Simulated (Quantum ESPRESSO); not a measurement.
```
KSrCFO3
1.0
    5.31426     0.00000     0.00000
   -2.65713     4.60228     0.00000
    0.00000     0.00000     4.76639
K Sr C O F
1 1 1 3 1
Direct
  0.66667   0.33333   0.00000
  0.33333   0.66667   0.50000
  0.00000   0.00000   0.50000
  0.85839   0.71678   0.50000
  0.85839   0.14161   0.50000
  0.28322   0.14161   0.50000
  0.33333   0.66667   0.00000
```
The geometry is a computed Materials Project entry, not a measured one. It is KSrCO3F in P-6m2; whether this form has been observed was not checked. Stability against distortions was not tested. Forces on the atoms reach 0.32 eV/Å at this level.

A lattice sum over point charges, one formal value an element (K +1, Sr +2, C +4, O -2, F -1), with no Sternheimer factor, costs far less than a self-consistent run. Taken along the main axis of each site's self-consistent tensor, it gives:

```json
[
 {"site": "K (atom 1)", "V along that axis, point charges (a.u.)": "-0.032"},
 {"site": "Sr (atom 2)", "V along that axis, point charges (a.u.)": "0.001"},
 {"site": "C (atom 3)", "V along that axis, point charges (a.u.)": "0.384"},
 {"site": "F (atom 7)", "V along that axis, point charges (a.u.)": "0.057"}
]
```

Problem. How do the values of PBE PAW (JTH datasets; density from pw.x of a modified build of Quantum ESPRESSO, gradients reconstructed from it by a script) compare?

Solution. 
```json
[
 {"site": "K", "Vzz, PAW (a.u.)": "-0.178", "PAW over point charges": "5.6"},
 {"site": "Sr", "Vzz, PAW (a.u.)": "-0.243", "PAW over point charges": "–"},
 {"site": "C", "Vzz, PAW (a.u.)": "0.372", "PAW over point charges": "1.0"},
 {"site": "F", "Vzz, PAW (a.u.)": "-0.027", "PAW over point charges": "-0.5"}
]
```
Along that axis the sign differs on F.  Cores are frozen. Against all-electron runs on small test molecules, this scheme's |Vzz| missed by +10 % on K, +9 % on C, −2 to +6 % on O, −6 to +4 % (−29 % in KF) on F. Sr had no test against all-electron runs. Where η passes 0.9 the sign of Vzz means little.
